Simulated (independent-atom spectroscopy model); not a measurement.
**PtI₂: ion backscattering**

Material: PtI₂, density 7.191 g/cm³ (from a DFT-relaxed cell). Simulated ion backscattering from a thin film (Rutherford cross sections with L'Ecuyer screening, mean atomic weights, no energy loss or resonances); ideal resolution, and atoms about as light as the ion give no peak.

Conditions: 1.5 MeV ⁴He ions, scattering angle 165°.

```tsv
energy (keV)	assignment	relative intensity	kinematic factor	cross section (b/sr)
1325	I	93.1	0.8833	6.60
1384	Pt	100.0	0.9225	14.2
```
